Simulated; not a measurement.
The relaxed structure here is a generated cell of Ti: the first start was made by a random draw of sites in a space group, and the end was not matched to a known phase here, so it may be hypothetical. Known forms of Ti include space group No. 194.

The end point of a relaxation of Ti. Space group P4/nmm (No. 129). All values below come from r2SCAN (plane waves to 500 eV, PAW, scalar-relativistic).

```cif
data_Ti2
_chemical_formula_sum 'Ti2'
_space_group_name_H-M_alt 'P 1'
_space_group_IT_number 1
_cell_length_a 2.76550
_cell_length_b 2.76550
_cell_length_c 4.60866
_cell_angle_alpha 90.000
_cell_angle_beta 90.000
_cell_angle_gamma 90.000
loop_
_space_group_symop_operation_xyz
  'x, y, z'
loop_
_atom_site_label
_atom_site_type_symbol
_atom_site_fract_x
_atom_site_fract_y
_atom_site_fract_z
_atom_site_occupancy
Ti1 Ti 0.00000 0.50000 0.78022 1
Ti2 Ti 0.50000 0.00000 0.21978 1
```

For Ti, the volume per atom comes out as 17.62 Å³, the density is 4.51 g/cm³ and the band gap comes out as zero (metallic). The density of states at the Fermi level comes out as about 0.95 states/eV/atom (0.05 eV Fermi–Dirac broadening, 17×17×10 k-mesh), the shortest distances is Ti–Ti 2.77 Å and the k-mesh is 17×17×10.

Band energies at high-symmetry points (eV from the Fermi level; labels of this space group; no spin-orbit coupling), from −5 eV up to 1.2 eV:

| point | energies |
|---|---|
| Γ | -2.72 -1.62 0.27 0.54 |
| X | -1.89 -1.89 -0.94 -0.94 0.24 0.24 |
| M | -2.64 -2.64 -1.65 -1.65 |
| Z | -4.42 -4.38 -1.22 -0.46 -0.26 |
| R | -2.60 -2.60 0.28 0.28 0.65 0.65 |
| A | -2.02 -2.02 -0.66 -0.66 0.39 0.39 |

The calculation was run without spin polarisation, so magnetic order was not tested.

The run started from a disturbed cell of low symmetry (P-1) and rose to P4/nmm. The end is stationary, but a two-atom cell cannot show distortions that need a larger cell.

It was reached from a disturbed copy of a P4/mmm (No. 123) cell, against which it lies -0.83 eV/atom.
